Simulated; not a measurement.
WSe$_{2}$ (P6_3/mmc), relaxed with PBE (plane waves, PAW): a = 3.321 Å, b = 3.321 Å, c = 15.227 Å, α = 90.00°, β = 90.00°, γ = 120.00°.

```
Item            Value
--------------  -----
gap (eV)         1.47
ΔH_f (eV/atom)  -0.56
```

**Question.** The same phase is relaxed and computed with r²SCAN in the same code. What are the cell and these values now?

**Answer.** a = b = 3.315 Å, c = 13.720 Å, α = β = 90.00°, γ = 120.00°.

gap (eV): 1.33
ΔH_f (eV/atom): -0.61

Relaxed far from the usual cell of the phase: WSe2, P6_3/mmc (W on 2c, Se on 4f) with PBE. Weakly bound layers, chains or molecules computed without a dispersion correction, so cells and soft constants are ill determined: WSe2, P6_3/mmc (W on 2c, Se on 4f) with PBE; WSe2, P6_3/mmc (W on 2c, Se on 4f) with r²SCAN. All cells were relaxed under the symmetry of their starts (and spin orders); stability against distortions was not tested throughout. Rows with no word on spin ran without spin polarisation. Scalar-relativistic: spin–orbit coupling is off unless named, which matters more the heavier the elements.

Potentials: the earlier of the program's two PAW sets. The files were generated under PBE; for other functionals the program regenerates the frozen cores, and for LDA and PBEsol the local potential too.

The program is a plane-wave DFT code.

Formation energies count from the lowest solids of the elements computed at the same level, not from gases.
